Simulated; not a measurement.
AlGaAs$_{2}$:
Space group P-4m2 (No. 115); a = 4.0108 Å, b = 4.0108 Å, c = 5.6596 Å, α = 90.00°, β = 90.00°, γ = 90.00°

```csv
atom,site,symmetry,x,y,z
Ga,1a,-4m2,0.0000,0.0000,0.0000
As,2g,2mm.,0.5000,0.0000,0.2502
Al,1c,-4m2,0.5000,0.5000,0.5000
```

Relaxed with PBEsol.

Problem. Give the optical modes at the zone centre with their infrared activity from DFPT, the unnamed program at the PBEsol level (PAW).

Solution. Transverse frequencies, without the LO–TO term; a row sums one degenerate level.

| ω (cm⁻¹) | degeneracy | IR ((D/Å)²/amu) | activity | symmetry |
|---|---|---|---|---|
| 82 | 2 | 0.03 | IR | E |
| 212 | 1 | 0.00 | IR-inactive | A1 |
| 247 | 2 | 4.50 | IR | E |
| 247 | 1 | 2.87 | IR | B2 |
| 350 | 2 | 11.22 | IR | E |
| 367 | 1 | 5.55 | IR | B2 |

Problem. How high does the top mode go among those that the LO–TO term moves?

Solution. 367 cm⁻¹ for q along x, 367 cm⁻¹ for q along y, 383 cm⁻¹ for q along z.

The start of the workflow was typed in or built on a structure type; neither database checked (COD, Materials Project) lists it. Its standing as an ambient phase is unchecked. The cell was relaxed with PBEsol under the symmetry of its start; whether a distortion lowers the energy is not shown.

Potentials: the earlier of the program's two PAW sets. The files were generated under PBE; for other functionals the program regenerates the frozen cores, and for LDA and PBEsol the local potential too.
